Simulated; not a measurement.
A run. Input:

Input:
```yaml
crystal:
  lattice:
    - [0.0, 2.673522, 2.673522]
    - [2.673522, 0.0, 2.673522]
    - [2.673522, 2.673522, 0.0]
  atoms:
    - { symbol: Se, position: [0.0, 0.0, 0.0] }
    - { symbol: Mg, position: [0.5, 0.5, 0.5] }
kpoints:
  mp_grid: { grid: [8, 8, 8] }
basis: { xc_grid: 2 }
hamiltonian:
  xc: pbesol
  pseudopotentials: { kind: paw }
scf:
  occupations: { method: gaussian, width: 0.05 }
relax:
  f_tol: 0.02
  max_steps: 150
  cell: {}
output: { eigenvalues: true }
```

Output (shortened):

```
Pseudopotential: Se, paw, valence charge 16
Pseudopotential: Mg, paw, valence charge 10
Functional definition: PBEsol
Crystal: 2 atoms, lattice volume = 38.219 Å³
Basis set: ecut = 420 eV, 725 PW (Γ), exchange–correlation on 54×54×54 points (8 copies of the dense FFT grid, shifted against one another)
Bands: 17, of which v1, the nominal top of the filled ones, is band 13 counted from 1 (12 counted from 0)
Symmetry: 48 space group operations
Space group: Fm-3m (ITA 225), of the structure as read, at distance tolerance 3.4e-5 Å
k-points: 29 of 512
SCF iter   1: F=—  HF=-7338.757894 eV  |F-HF|=—  |Δ(HF+E_count)|=         —  Δρ=2.67e-3  dr2=2.86e-3  ethr=1.77e-3  ⟨swp⟩=5.7  Hψ=2359  notcnv=0
preconditioner: auto → none
SCF iter   2: F=—  HF=-7338.756121 eV  |F-HF|=—  |Δ(HF+E_count)|=   1.77e-3  Δρ=1.09e-3  dr2=3.33e-4  ethr=1.10e-5  ⟨swp⟩=3.0  Hψ=1214  notcnv=0
SCF iter   3: F=—  HF=-7338.756118 eV  |F-HF|=—  |Δ(HF+E_count)|=   2.72e-6  Δρ=3.02e-4  dr2=1.66e-5  ethr=1.28e-6  ⟨swp⟩=2.2  Hψ=747  notcnv=0
SCF iter   4: F=—  HF=-7338.756124 eV  |F-HF|=—  |Δ(HF+E_count)|=   6.14e-6  Δρ=4.91e-5  dr2=6.23e-7  ethr=6.38e-8  ⟨swp⟩=1.0  Hψ=493  notcnv=0
iter 5 did not close the SCF: its close was put off for the readings that it lacked (scf_convergence_deferred on its scf_iter line)
SCF iter   5: F=-7338.756124 eV  HF=-7338.756124 eV  |F-HF|=7.51e-10  |Δ(HF+E_count)|=   1.91e-7  Δρ=3.28e-6  dr2=2.46e-9  ethr=2.40e-9  ⟨swp⟩=2.0  Hψ=578  notcnv=0
SCF iter   6: F=-7338.756124 eV  HF=-7338.756124 eV  |F-HF|=8.55e-11  |Δ(HF+E_count)|=  4.18e-11  Δρ=8.86e-7  dr2=1.72e-10  ethr=9.45e-12  ⟨swp⟩=1.9  Hψ=1474  notcnv=0
SCF 1 converged in 6 iterations: F = -7338.756124 eV  dr2 = 1.72e-10
relax step   1: F+E_penalty+E_count = -7338.75612418 eV  Δ(F+E_penalty+E_count) = +0.000e0 eV  max|allowed force component| = 0.0 eV/Å  Δτ_max = 0.0000 Å  P = +4.155 GPa  Ω = 38.219 Å³  (6 SCF iters, dr2 threshold 1.00e-7 eV, accepted)
Crystal: 2 atoms, lattice volume = 40.672 Å³
Basis set: ecut = 420 eV, 821 PW (Γ), exchange–correlation on 54×54×54 points (8 copies of the dense FFT grid, shifted against one another)
iter 1 solved again at ethr=8.75e-6 eV; its pass at ethr=3.10e-3 eV (dr2=2.27e-3 eV) is discarded
SCF iter   1: F=—  HF=-7338.784524 eV  |F-HF|=—  |Δ(HF+E_count)|=         —  Δρ=2.05e-3  dr2=2.26e-3  ethr=8.75e-6  ⟨swp⟩=1.9  Hψ=3270  notcnv=0
preconditioner: auto → none
SCF iter   2: F=—  HF=-7338.783534 eV  |F-HF|=—  |Δ(HF+E_count)|=   9.89e-4  Δρ=9.71e-4  dr2=3.36e-4  ethr=8.70e-6  ⟨swp⟩=2.0  Hψ=808  notcnv=0
SCF iter   3: F=—  HF=-7338.783472 eV  |F-HF|=—  |Δ(HF+E_count)|=   6.20e-5  Δρ=2.92e-4  dr2=2.36e-5  ethr=1.29e-6  ⟨swp⟩=3.0  Hψ=841  notcnv=0
SCF iter   4: F=—  HF=-7338.783467 eV  |F-HF|=—  |Δ(HF+E_count)|=   4.84e-6  Δρ=4.69e-5  dr2=1.03e-6  ethr=9.07e-8  ⟨swp⟩=2.0  Hψ=841  notcnv=0
SCF iter   5: F=-7338.783467 eV  HF=-7338.783467 eV  |F-HF|=1.65e-8  |Δ(HF+E_count)|=   1.48e-7  Δρ=1.22e-5  dr2=3.11e-8  ethr=7.69e-10  ⟨swp⟩=6.2  Hψ=2418  notcnv=0
SCF 2 converged in 5 iterations: F = -7338.783467 eV  dr2 = 3.11e-8
relax step   2: F+E_penalty+E_count = -7338.78346726 eV  Δ(F+E_penalty+E_count) = -2.734e-2 eV  max|allowed force component| = 0.0 eV/Å  Δτ_max = 0.0000 Å  P = -0.327 GPa  Ω = 40.672 Å³  energy of the carried Pulay correction = -1.838e-4 eV  (5 SCF iters, dr2 …
Crystal: 2 atoms, lattice volume = 40.482 Å³
Basis set: ecut = 420 eV, 749 PW (Γ), exchange–correlation on 54×54×54 points (8 copies of the dense FFT grid, shifted against one another)
iter 1 solved again at ethr=4.72e-8 eV; its pass at ethr=3.10e-3 eV (dr2=1.23e-5 eV) is discarded
SCF iter   1: F=—  HF=-7338.783700 eV  |F-HF|=—  |Δ(HF+E_count)|=         —  Δρ=1.51e-4  dr2=1.29e-5  ethr=4.72e-8  ⟨swp⟩=2.0  Hψ=2934  notcnv=0
preconditioner: auto → none
SCF iter   2: F=—  HF=-7338.783692 eV  |F-HF|=—  |Δ(HF+E_count)|=   8.27e-6  Δρ=7.05e-5  dr2=1.79e-6  ethr=4.72e-8  ⟨swp⟩=2.0  Hψ=695  notcnv=0
SCF iter   3: F=-7338.783691 eV  HF=-7338.783692 eV  |F-HF|=4.38e-8  |Δ(HF+E_count)|=   4.58e-7  Δρ=2.10e-5  dr2=1.22e-7  ethr=7.69e-10  ⟨swp⟩=3.2  Hψ=2113  notcnv=0
SCF 3 converged in 3 iterations: F = -7338.783691 eV  dr2 = 1.22e-7
relax step   3: F+E_penalty+E_count = -7338.78369148 eV  Δ(F+E_penalty+E_count) = -2.242e-4 eV  max|allowed force component| = 0.0 eV/Å  Δτ_max = 0.0000 Å  P = -0.028 GPa  Ω = 40.482 Å³  energy of the carried Pulay correction = -1.700e-4 eV  (3 SCF iters, dr2 …
Crystal: 2 atoms, lattice volume = 40.482 Å³
iter 1 solved again at ethr=3.92e-7 eV; its pass at ethr=3.10e-3 eV (dr2=1.02e-4 eV) is discarded
SCF iter   1: F=—  HF=-7338.783245 eV  |F-HF|=—  |Δ(HF+E_count)|=         —  Δρ=7.36e-4  dr2=4.87e-6  ethr=3.92e-7  ⟨swp⟩=2.9  Hψ=3544  notcnv=0
preconditioner: auto → none
SCF iter   2: F=—  HF=-7338.783706 eV  |F-HF|=—  |Δ(HF+E_count)|=   4.61e-4  Δρ=3.68e-4  dr2=1.17e-6  ethr=1.87e-8  ⟨swp⟩=2.0  Hψ=559  notcnv=0
SCF iter   3: F=—  HF=-7338.783846 eV  |F-HF|=—  |Δ(HF+E_count)|=   1.40e-4  Δρ=2.53e-5  dr2=2.59e-8  ethr=4.50e-9  ⟨swp⟩=2.0  Hψ=550  notcnv=0
SCF iter   4: F=—  HF=-7338.783846 eV  |F-HF|=—  |Δ(HF+E_count)|=   5.93e-7  Δρ=2.08e-6  dr2=7.68e-11  ethr=9.95e-11  ⟨swp⟩=2.0  Hψ=611  notcnv=0
SCF iter   5: F=—  HF=-7338.783846 eV  |F-HF|=—  |Δ(HF+E_count)|=   4.04e-9  Δρ=3.04e-7  dr2=4.91e-11  ethr=1.00e-12  ⟨swp⟩=6.0  Hψ=2295  notcnv=0
SCF iter   6: F=-7338.783846 eV  HF=-7338.783846 eV  |F-HF|=9.09e-13  |Δ(HF+E_count)|=  5.46e-12  Δρ=6.89e-8  dr2=4.89e-13  ethr=1.00e-12  ⟨swp⟩=4.7  Hψ=2058  notcnv=0
SCF 4 converged in 6 iterations: F = -7338.783846 eV  dr2 = 4.89e-13
relax step   4: F+E_penalty+E_count = -7338.78384615 eV  Δ(F+E_penalty+E_count) = -1.547e-4 eV  max|allowed force component| = 0.0 eV/Å  Δτ_max = 0.0000 Å  P = -0.030 GPa  Ω = 40.482 Å³  stress off target by 3.04e-2 GPa  SCF on the basis re-selected at this …
basis re-selected at this cell: Δ(F+E_penalty+E_count) = -1.547e-4 eV, ΔP = -0.002 GPa vs the last step
the relaxation is at rest under the 48 symmetry operations that the run kept from its start: a minimum is not shown …
SCF converged after 6 iterations
Free energy (F): -7338.783846 eV
Harris-Foulkes:  -7338.783846 eV  (|F-HF|=9.09e-13)
Internal energy: -7338.783846 eV  (E = F + TS)
E sigma→0 (E₀):  -7338.783846 eV
Fermi energy:    8.565965 eV
--- Per-component energies (eV) ---
  E_band       = -701.543662
  E_kinetic    = 196.921955
  E_local      = -3825.167153  (includes V_loc(G=0)·N_el)
  E_nonlocal   = -497.752227
  E_hartree    = 1685.129844
  E_xc         = -133.555748
  E_vxc        = -137.352686  (∫ρ·V_xc dr)
  E_paw        = -2148.764515  (= ΣΔE_a)
  E_vpaw       = 191.547364  (= ΣTr[D̂ρ^β])
  E_aug_tail   = -0.000610  (compensation charges beyond the density's cutoff)
  E_ewald      = -2616.662704
  E_core_change = 1.067313  (= ΣΔE_core)
  E_smearing   =  0.000000  (= −TS)
  E_closure    = 0.000000  (closes the sum)
  Σ components = -7338.783846   (vs F -7338.783846, Δ=0.00e0)
  [band-id]    e_kinetic+e_local+e_nonlocal+2·e_hartree+e_vxc+e_vpaw+e_augmentation_tail = -701.543668   (vs E_band -701.543662, Δ=-6.65e-6)
--- Forces (eV/Å), atoms counted from 1 ---
  atom   1  Se     0.00000000     0.00000000     0.00000000
  atom   2  Mg     0.00000000     0.00000000     0.00000000
  max |Σ_I F_I| component: 0.0 eV/Å
--- Stress (GPa, compression-positive) ---
       -0.030383       0.000000       0.000000
        0.000000      -0.030383       0.000000
        0.000000       0.000000      -0.030383
  P = ⅓ Tr σ = -0.0304 GPa (-0.304 kbar)
--- Band table (eV; the first three rows and the last of 29) ---
  k-point 0: bands = ["-67.2566", "-38.5871", "-38.5871", "-38.5806", "-38.5806", "-38.5806", "-34.1969", "-34.1969", "-34.1969", "-5.2957", "7.6785", "7.6785", "7.6785", "10.1791", "15.0333", "15.0333", "15.0333"]
  k-point 1: bands = ["-67.2566", "-38.5871", "-38.5871", "-38.5806", "-38.5806", "-38.5806", "-34.1974", "-34.1969", "-34.1969", "-5.1617", "6.4400", "7.5763", "7.5763", "11.1572", "14.7016", "15.2625", "15.2625"]
  k-point 2: bands = ["-67.2565", "-38.5872", "-38.5872", "-38.5805", "-38.5804", "-38.5804", "-34.1987", "-34.1970", "-34.1970", "-4.8026", "4.6344", "7.3556", "7.3556", "11.7042", "14.7127", "14.7127", "15.3832"]
  k-point 28: bands = ["-67.2564", "-38.5871", "-38.5870", "-38.5804", "-38.5804", "-38.5799", "-34.1992", "-34.1992", "-34.1981", "-3.8095", "4.3270", "4.3270", "5.1076", "12.2109", "14.6094", "15.1636", "15.1636"]
--- Relaxed structure (3 steps of the walk, 3 accepted, 1 SCFs on fresh bases) ---
  F+E_penalty+E_count = -7338.78384615 eV   max|allowed force component| = 0.0 eV/Å   (the final SCF, on the basis selected at the relaxed cell)
  cell:  # Å, volume = 40.4824 Å³
    - [0.0, 2.7252866544076917, 2.7252866544076917]
    - [2.7252866544076917, 0.0, 2.7252866544076917]
    - [2.7252866544076917, 2.7252866544076917, 0.0]
  atoms:
    - { symbol: Se, position: [0.0, 0.0, 0.0] }
    - { symbol: Mg, position: [0.5, 0.5, 0.5] }
```

Cost: very roughly 6 core-seconds on shared cores.

The PBEsol relaxation kept the symmetry of its start. Spin–orbit coupling is left out wherever it is not named.

Potentials: the later of the program's two PAW sets.

The program is a plane-wave DFT code.
